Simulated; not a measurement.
AlW₃ and its competing phases

Method: DFT PBE, scalar-relativistic, plane waves, PAW. Settings: cutoff 420 eV, Γ-centred meshes spaced at most about 0.3 Å⁻¹, and about 0.25 Å⁻¹ or finer for metals (2π included), Gaussian smearing. No spin polarisation.

The zero of energy is the elements' standard structures at the same level; no fitted shifts are applied.

Temperature and zero-point effects are left out. Spin–orbit coupling, which can matter for W, is left out.

The competitors are the elements and 4 reference phases of this chemical system (from databases or known types: Al12W, Al2W, Al4W, Al5W), relaxed at the same level; other known phases may be missing.

The candidate was reached from: InPd3 type (P4/mmm).

Space group P4/mmm (No. 123). a = 4.365 Å, b = 4.365 Å, c = 3.305 Å, α = 90.00°, β = 90.00°, γ = 90.00°
```json
{"atom": "Al", "site": "1a", "symmetry": "4/mmm", "x": "0.0000", "y": "0.0000", "z": "0.0000"}
{"atom": "W", "site": "1c", "symmetry": "4/mmm", "x": "0.5000", "y": "0.5000", "z": "0.0000"}
{"atom": "W", "site": "2e", "symmetry": "mmm.", "x": "0.5000", "y": "0.0000", "z": "0.5000"}
```

Question: Is it stable, and against what?

Answer: Not stable. Its formation energy is 0.147 eV/atom. The lowest competing mixture at this composition is this:

| phase | space group | source | share of atoms | ΔE_f (eV/atom) |
| --- | --- | --- | --- | --- |
| W | - | element | 0.7000 | 0.000 |
| Al5W | P6_322 (No. 182) | Materials Project | 0.3000 | -0.154 |

The mixture lies at -0.046 eV/atom, and the candidate lies 193 meV/atom above it. The candidate matches no cell in the subsets of the Crystallography Open Database and the Materials Project at hand. It is metastable at best. Whether it is a true minimum wasn't tested by phonons.
